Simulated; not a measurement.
Data:

BiIrS:
```cif
data_Bi4Ir4S4
_chemical_formula_sum 'Bi4 Ir4 S4'
_space_group_name_H-M_alt 'P213'
_space_group_IT_number 198
_space_group_name_Hall 'P 2ac 2ab 3'
_cell_length_a 6.13326
_cell_length_b 6.13326
_cell_length_c 6.13326
_cell_angle_alpha 90.000
_cell_angle_beta 90.000
_cell_angle_gamma 90.000
loop_
_atom_site_label
_atom_site_type_symbol
_atom_site_symmetry_multiplicity
_atom_site_Wyckoff_symbol
_atom_site_fract_x
_atom_site_fract_y
_atom_site_fract_z
_atom_site_occupancy
Bi1 Bi 4 a 0.36957 0.36957 0.36957 1
Ir1 Ir 4 a 0.02559 0.02559 0.02559 1
S1 S 4 a 0.61773 0.61773 0.61773 1
```

This is the PBEsol-relaxed structure.

Question: All from PBEsol (plane waves, PAW), unless another level is named. Predict the Bader charges.

Answer: Bi +0.75, Ir -0.22, S -0.53 e.

Space group P2_13. The workflow started from a Materials Project entry (that database holds measured and hypothetical structures alike); the Crystallography Open Database copy checked does not list it. Its standing as an ambient phase is unchecked. The cell was relaxed with PBEsol under the symmetry of its start; its stability against distortions is not shown here. No spin polarisation was allowed. Spin–orbit coupling is left out wherever it is not named.

Potentials: the later of the program's two PAW sets.
